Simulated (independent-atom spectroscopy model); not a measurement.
Simulated survey. Each area is atoms × Dirac-Hartree-Slater cross section × dipole angular factor (unpolarised light) × TPP-2M mean free path, with flat transmission and tabulated elemental binding energies, so there are no chemical shifts. The TPP-2M gap parameter is set to 0, which shortens the paths if the solid is an insulator. Listed are full shells bound by more than 14 eV, with kinetic energy above 150 eV and area above 1 % of the strongest (a doublet is listed only if both partners pass the cuts on binding and kinetic energy, and then whole if its stronger partner passes 1 %); Auger lines and the 2s levels of N, O and F are left out, and shallow levels are bands in real solids. Conditions: photon energy 1486.7 eV, 45° between source and analyser; density 3.309 g/cm³.

**Question.** Which composition gives this spectrum?

```csv
binding energy (eV),relative intensity
30.5,1.8
32.6,7.0
58.7,3.7
63.5,3.3
99.2,9.5
99.8,4.9
149.7,14.2
453.8,34.0
460.2,17.5
532.0,100.0
560.9,18.3
1070.8,27.3
```

In this model the signal per atom, relative to the largest, is 0.804 for the peak at 1070.8, 1.00 for the peak at 453.8, 0.209 for the peak at 149.7, 0.491 for the peak at 532.0.

A. Na₂TiSi₂O₁₂
B. Na₂Ti₃Si₄O₄
C. Na₂TiSiO₅
D. NaTiSi₂O₆

**Answer.** D. Assignments: 30.5 Na 2p, 32.6 Ti 3p, 58.7 Ti 3s, 63.5 Na 2s, 99.2 Si 2p3/2, 99.8 Si 2p1/2, 149.7 Si 2s, 453.8 Ti 2p3/2, 460.2 Ti 2p1/2, 532.0 O 1s, 560.9 Ti 2s, 1070.8 Na 1s. Intensity over signal per atom gives Na 27.3/0.804 ≈ 34, Ti 34.0/1.00 ≈ 34, Si 14.2/0.209 ≈ 68, O 100.0/0.491 ≈ 200, in the ratio 1 : 1 : 2 : 6.
